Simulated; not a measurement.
**Question.** Each is relaxed and computed with an electronic-structure code at the LDA level (PAW). Which is the only metal?
A) Ta5As4, I4/m (Ta on 2a, As on 8h, Ta on 8h)
B) BAs, zinc blende
C) KTaF6, P4_2/mcm (K on 2b, Ta on 2c, F on 4i, F on 8o)
D) Ba3CaTa2O9, P-3m1 (Pearson symbol hP15)

**Answer.** A, Ta5As4, I4/m (Ta on 2a, As on 8h, Ta on 8h). Ta5As4: metal; BAs: gap 1.10 eV (indirect); Ba3CaTa2O9: gap 3.30 eV (indirect); KTaF6: gap 6.51 eV. Standing as an ambient phase not checked: Ta5As4, I4/m (Ta on 2a, As on 8h, Ta on 8h); Ba3CaTa2O9, P-3m1 (Pearson symbol hP15); KTaF6, P4_2/mcm (K on 2b, Ta on 2c, F on 4i, F on 8o). All cells were relaxed under the symmetry of their starts (and spin orders); stability against distortions was not tested throughout. Rows with no word on spin ran without spin polarisation. Scalar-relativistic: spin–orbit coupling is off unless named, which matters more the heavier the elements.

Potentials: the later of the program's two PAW sets.
